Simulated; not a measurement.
**Zr3TiO8 (C2) at 3 levels of theory**

One geometry, relaxed with PBE; plane waves with PAW potentials, scalar-relativistic. No spin polarisation. Gaps are the least over mesh and band path; pressure is positive in compression.

```yaml
crystal:
  lattice:
    - [2.82410, -2.82993, 0.00016]
    - [2.82410, 2.82993, 0.00016]
    - [-0.05588, 0.00000, 10.45654]
  atoms:
    - { symbol: Zr, position: [0.74521, 0.25479, 0.00000] }
    - { symbol: Zr, position: [0.74903, 0.75853, 0.26065] }
    - { symbol: Zr, position: [0.24147, 0.25097, 0.73935] }
    - { symbol: Ti, position: [0.28859, 0.71141, 0.50000] }
    - { symbol: O, position: [0.74752, 0.25659, 0.20781] }
    - { symbol: O, position: [0.24917, 0.75147, 0.68823] }
    - { symbol: O, position: [0.74329, 0.74234, 0.46688] }
    - { symbol: O, position: [0.24479, 0.25382, 0.94775] }
    - { symbol: O, position: [0.24853, 0.75083, 0.31177] }
    - { symbol: O, position: [0.74341, 0.25248, 0.79219] }
    - { symbol: O, position: [0.74618, 0.75521, 0.05225] }
    - { symbol: O, position: [0.25766, 0.25671, 0.53312] }
```

```json
{"level": "PBE", "cutoff (eV)": "420", "k mesh": "6×6×4", "gap (eV)": "2.83", "pressure (GPa)": "0.0"}
```

**Question.** What comes out on the same cell with r2SCAN, PBEsol?

**Answer.**
```csv
level,cutoff (eV),k mesh,gap (eV),pressure (GPa)
r2SCAN,500,6×6×4,3.19,-3.1
PBEsol,420,6×6×4,2.80,-5.0
```

The structure comes from a generated guess; another structure or a mixture of phases may lie lower.

Wall time of the runs with 12 atoms in the input, where recorded: PBE single point, 66 s; PBEsol single point, 71 s; PBE cell relaxation, 84 s; r2SCAN single point, 99 s. They ran on 4 threads of Intel Xeon Platinum 8259CL (Skylake/Cascade Lake). Each time covers all that its run computed. The hosts were shared with other jobs. The program was a development build.
